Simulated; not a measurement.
Input:

ZrN:
```
CELL_PARAMETERS angstrom
      0.00000     2.29301     2.29301
      2.29301     0.00000     2.29301
      2.29301     2.29301     0.00000
ATOMIC_POSITIONS crystal
  N  0.00000 0.00000 0.00000
  Zr 0.50000 0.50000 0.50000
```

This is the r²SCAN-relaxed structure.

Q: All from DFT-r²SCAN with PAW potentials, unless another level is named. Predict the electronic character.

A: metallic (no gap).

Q: What about the formation energy from the elements (no fitted shifts)?

A: -1.93 eV/atom.

Q: Give the density of states at the Fermi level.

A: 0.32 states/eV per atom (mean over ±0.08 eV).

Q: What about the gap with spin–orbit coupling?

A: none (metallic).

Space group Fm-3m (rock salt). The r²SCAN relaxation kept the symmetry of its start; of distortions, only those at the zone centre were tested. The run is not spin-polarised. With an odd number of electrons in the cell and no spin polarisation, the count alone makes it a metal. The references are the lowest solids computed at this level, not always the standard phases (solids in place of the gases). Scalar-relativistic: spin–orbit coupling is off unless named, which matters more the heavier the elements.

Potentials: the later of the program's two PAW sets.
